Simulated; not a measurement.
Input, command and steps of a relaxation.

```yaml
crystal:
  lattice:
    - [-3.0499361211, 3.0499361211, 3.0499361211]
    - [3.0499361211, -3.0499361211, 3.0499361211]
    - [3.0499361211, 3.0499361211, -3.0499361211]
  atoms:
    - { symbol: Cr, position: [0.0, 0.0, 0.0], spin: -1.11 }
    - { symbol: Al, position: [0.5, 0.5, 0.0] }
    - { symbol: Al, position: [0.5, 0.0, 0.5] }
    - { symbol: Al, position: [0.0, 0.5, 0.5] }
    - { symbol: Cr, position: [0.5, 0.5, 0.5], spin: 1.11 }
    - { symbol: Al, position: [0.0, 0.0, 0.5] }
    - { symbol: Cr, position: [0.0, 0.5, 0.0], spin: 1.11 }
    - { symbol: Cr, position: [0.5, 0.0, 0.0], spin: 1.11 }
basis:
  ecutwfc: 420
kpoints:
  mp_grid: { grid: [8, 8, 8] }
hamiltonian:
  xc: pbe
scf:
  occupations: { method: gaussian, width: 0.1 }
output:
  forces: true
  stress: true
  eigenvalues: true
  populations: true
magnetization:
  spin_polarized: true
relax:
  adjacent_minimum: "off"
  f_tol: 0.015
  max_steps: 60
  cell: { stress_tol: 0.15 }
```

```bash
dft run input.yaml --threads 1 --pin off --max-ram 2560MiB --backend cpu --events-out ev --progress --plain --runs-dir out
```

Level of theory: DFT PBE, scalar-relativistic, plane waves, PAW.

Of 4 frames 4 are shown, positions in Å and forces in eV/Å; the SCF threshold varies from step to step. Steps run on the plane waves of an earlier cell, with a Pulay correction in the pressure. The basis is chosen afresh for the last frame, the zero of the energies, and at times for earlier ones too; energy and pressure step there, also at an unchanged geometry.

```xyz
8
Lattice="-3.0499 3.0499 3.0499 3.0499 -3.0499 3.0499 3.0499 3.0499 -3.0499" Properties=species:S:1:pos:R:3:forces:R:3 pbc="T T T" step=1 free_energy_over_end_meV_per_atom=6.51 pressure_GPa=-3.90
Cr    0.0000    0.0000    0.0000    0.0000    0.0000    0.0000
Al    0.0000    0.0000    3.0499    0.0000    0.0000    0.0000
Al    0.0000    3.0499    0.0000    0.0000    0.0000    0.0000
Al    3.0499    0.0000    0.0000    0.0000    0.0000    0.0000
Cr    1.5250    1.5250    1.5250    0.0000    0.0000    0.0000
Al    1.5250    1.5250   -1.5250    0.0000    0.0000    0.0000
Cr    1.5250   -1.5250    1.5250    0.0000    0.0000    0.0000
Cr   -1.5250    1.5250    1.5250    0.0000    0.0000    0.0000
8
Lattice="-3.0181 3.0327 3.0181 3.0327 -3.0181 3.0181 3.0036 3.0036 -3.0036" Properties=species:S:1:pos:R:3:forces:R:3 pbc="T T T" step=2 free_energy_over_end_meV_per_atom=-0.09 pressure_GPa=-0.39
Cr    0.0000    0.0000    0.0000    0.0000    0.0000    0.0000
Al    0.0073    0.0073    3.0181    0.0000    0.0000    0.0000
Al   -0.0073    3.0181    0.0073    0.0000    0.0000    0.0000
Al    3.0181   -0.0073    0.0073    0.0000    0.0000    0.0000
Cr    1.5091    1.5091    1.5163    0.0000    0.0000    0.0000
Al    1.5018    1.5018   -1.5018    0.0000    0.0000    0.0000
Cr    1.5163   -1.5091    1.5091    0.0000    0.0000    0.0000
Cr   -1.5091    1.5163    1.5091    0.0000    0.0000    0.0000
8
Lattice="-3.0147 3.0286 3.0147 3.0286 -3.0147 3.0147 3.0008 3.0008 -3.0008" Properties=species:S:1:pos:R:3:forces:R:3 pbc="T T T" step=3 free_energy_over_end_meV_per_atom=-0.16 pressure_GPa=0.03
Cr    0.0000    0.0000    0.0000    0.0000    0.0000    0.0000
Al    0.0069    0.0069    3.0147    0.0000    0.0000    0.0000
Al   -0.0069    3.0147    0.0069    0.0000    0.0000    0.0000
Al    3.0147   -0.0069    0.0069    0.0000    0.0000    0.0000
Cr    1.5073    1.5073    1.5143    0.0000    0.0000    0.0000
Al    1.5004    1.5004   -1.5004    0.0000    0.0000    0.0000
Cr    1.5143   -1.5073    1.5073    0.0000    0.0000    0.0000
Cr   -1.5073    1.5143    1.5073    0.0000    0.0000    0.0000
8
Lattice="-3.0147 3.0286 3.0147 3.0286 -3.0147 3.0147 3.0008 3.0008 -3.0008" Properties=species:S:1:pos:R:3:forces:R:3 pbc="T T T" step=4 free_energy_over_end_meV_per_atom=0.00 pressure_GPa=0.02
Cr    0.0000    0.0000    0.0000    0.0000    0.0000    0.0000
Al    0.0069    0.0069    3.0147    0.0000    0.0000    0.0000
Al   -0.0069    3.0147    0.0069    0.0000    0.0000    0.0000
Al    3.0147   -0.0069    0.0069    0.0000    0.0000    0.0000
Cr    1.5073    1.5073    1.5143    0.0000    0.0000    0.0000
Al    1.5004    1.5004   -1.5004    0.0000    0.0000    0.0000
Cr    1.5143   -1.5073    1.5073    0.0000    0.0000    0.0000
Cr   -1.5073    1.5143    1.5073    0.0000    0.0000    0.0000
```

The run took 3.9 min on 1 thread of Intel(R) Xeon(R) Platinum 8259CL CPU @ 2.50GHz (Skylake/Cascade Lake) (shared host), peak memory 0.81 GiB.